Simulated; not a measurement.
Relaxed TaC (rock salt):

```
CELL_PARAMETERS angstrom
      0.00000     4.47586     4.47586
      2.23793     0.00000     2.23793
      2.23793     2.23793     0.00000
ATOMIC_POSITIONS crystal
  C  0.00000 0.00000 0.00000
  C  0.50000 0.00000 0.00000
  Ta 0.25000 0.50000 0.50000
  Ta 0.75000 0.50000 0.50000
```

Scan: atom 1 (C, nearest neighbour Ta at 2.238 Å; its periodic images, 3.2 Å or more away, move with it) is displaced along Cartesian [110], direction (0.707, 0.707, 0.000) in Cartesian axes, by s. The other atoms stay.

These are PBE (plane waves to 420 eV, PAW, scalar-relativistic) values and carry that method's errors. k mesh 7×14×14 (Γ-centred), Fermi-Dirac smearing 0.05 eV. Energies are smeared free energies. With partly filled bands, energies and forces of such displacements shift with the k mesh and the smearing. Spin-orbit coupling is left out, though Ta is heavy. TaC is run without spin polarisation. TaC was relaxed with its symmetry unable to fall. The zero of ΔE is the undisplaced structure. The last digit holds for this mesh only.

```tsv
s (Å)	ΔE (meV/cell)
-0.220	341.9
-0.176	219.2
-0.132	123.6
-0.088	55.1
-0.044	13.8
0.000	0.0
0.044	13.8
0.088	55.1
0.132	123.6
0.176	219.2
0.220	341.9
```

Q: What force constant k = d²E/ds² at s = 0 does the table give?

A: 14 eV/Å². It is the second difference of the nearest points, corrected with the next pair.

Q: With k = 14.27 eV/Å² from the forces, is the well harmonic out to s = 0.220 Å?

A: ½ks² = 345 meV/cell against the computed 342 meV/cell, so the well is close to harmonic there.

(A displaced cell: forces are minus the slopes of the energy, force constants its curvatures, and phonons follow from these.)
